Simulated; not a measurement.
AlN in space group P4_2/mnm (No. 136; Al on 4g, N on 4f), DFT-PBEsol with PAW potentials, all energies at zero smearing, with the estimated change up to a 700 eV cutoff added, with one set of potentials and settings (totals compare only within such a set). Cell of 8 atoms (4 Al, 4 N): -3623.551 eV.

```tsv
element	reference phase	E (eV/atom)
Al	Fm-3m, 1 atoms in the cell	-524.5507
N	P2_13, 8 atoms in the cell	-378.4882
```

Formation energy per atom, worked out: (-3623.551 − 4×(-524.5507) − 4×(-378.4882))/8 = -1.424 eV/atom (-137 kJ per mol of atoms), at 0 K, without zero-point energy or fitted corrections.

The start of the workflow was typed in or built on a structure type; neither database checked (COD, Materials Project) lists it. It is not the phase usual at ambient conditions (space group No. 186, 216). Symmetry was held in the PBEsol relaxation; phonons on a q-mesh show no instability. The references are the lowest solids computed at this level, not always the standard phases (solids in place of the gases).

Potentials: the later of the program's two PAW sets.
